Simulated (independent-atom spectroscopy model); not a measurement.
# X-ray reflectivity of Sc / Fe / ZnO / Pt / InP

Calculated: specular X-ray reflectivity by Parratt recursion with Névot-Croce roughness and Henke factors; no beam divergence or background; θ is the grazing angle of incidence, not 2θ. Photon energy 8047.8 eV; layers from the top.

```
layer  density (g/cm³)  thickness (nm)  roughness of its top (nm)
   Sc             2.56            5.45                       0.57
   Fe             7.31            11.2                       0.82
  ZnO             5.07            1.93                       0.53
   Pt            19.26             4.6                       0.64
  InP             4.81       substrate                       0.15
```

```
θ (°)  log₁₀ R
 0.09    -0.02
 0.13    -0.04
 0.17    -0.05
 0.21    -0.07
 0.25    -0.10
 0.29    -0.15
 0.33    -0.24
 0.37    -0.47
 0.41    -1.18
 0.45    -1.24
 0.49    -0.83
 0.53    -0.78
 0.57    -0.85
 0.61    -1.04
 0.65    -1.26
 0.69    -1.27
 0.73    -1.19
 0.77    -1.26
 0.81    -1.51
 0.85    -1.94
 0.89    -2.25
 0.93    -2.18
 0.97    -2.24
 1.01    -2.58
 1.05    -3.37
 1.09    -4.65
 1.13    -3.59
 1.17    -3.42
 1.21    -3.23
 1.25    -3.03
 1.29    -2.94
 1.33    -2.94
 1.37    -2.92
 1.41    -2.84
 1.45    -2.81
 1.49    -2.89
 1.53    -3.08
 1.57    -3.25
 1.61    -3.25
 1.65    -3.23
 1.69    -3.33
 1.73    -3.57
 1.77    -3.84
 1.81    -3.87
 1.85    -3.83
 1.89    -3.90
 1.93    -4.05
 1.97    -4.08
 2.01    -4.01
 2.05    -4.00
 2.09    -4.05
 2.13    -4.08
 2.17    -4.04
 2.21    -4.02
 2.25    -4.07
 2.29    -4.14
 2.33    -4.16
 2.37    -4.13
 2.41    -4.13
 2.45    -4.19
```

The reflectivity stays below one half from 0.37° on. Away from its ends the grid shows 9 minima deeper than 0.02 in log₁₀ R, and log₁₀ R is -4.2 at 2.45°.
